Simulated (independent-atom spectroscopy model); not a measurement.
## X-ray reflectivity of Ga₂O₃ / VO₂ / CeO₂ / InP

Calculated: specular X-ray reflectivity by Parratt recursion with Névot-Croce roughness and Henke factors; no beam divergence or background; θ is the grazing angle of incidence, not 2θ. Photon energy 8047.8 eV; layers from the top.

```csv
layer,density (g/cm³),thickness (nm),roughness of its top (nm)
Ga₂O₃,5.45,13.2,0.59
VO₂,4.45,24.3,0.5
CeO₂,6.69,13.5,0.31
InP,4.81,substrate,0.85
```

(θ (°), log₁₀ R): (0.070, 0.00), (0.090, -0.01), (0.110, -0.01), (0.130, -0.01), (0.150, -0.01), (0.170, -0.01), (0.190, -0.01), (0.210, -0.02), (0.230, -0.02), (0.250, -0.02), (0.270, -0.03), (0.290, -0.06), (0.310, -0.25), (0.330, -0.26), (0.350, -0.58), (0.370, -1.02), (0.390, -0.78), (0.410, -1.28), (0.430, -1.95), (0.450, -1.63), (0.470, -1.67), (0.490, -1.74), (0.510, -1.99), (0.530, -2.24), (0.550, -1.84), (0.570, -1.70), (0.590, -1.94), (0.610, -2.59), (0.630, -2.47), (0.650, -2.17), (0.670, -2.27), (0.690, -2.65), (0.710, -2.98), (0.730, -2.97), (0.750, -2.90), (0.770, -2.74), (0.790, -2.67), (0.810, -2.87), (0.830, -3.36), (0.850, -3.09), (0.870, -2.73), (0.890, -2.70), (0.910, -2.99), (0.930, -3.59), (0.950, -3.49), (0.970, -3.21), (0.990, -3.22), (1.010, -3.43), (1.030, -3.70), (1.050, -3.96)

The reflectivity stays below one half from 0.35° on. Away from its ends the grid shows 7 minima deeper than 0.02 in log₁₀ R, and log₁₀ R is -4.0 at 1.05°.
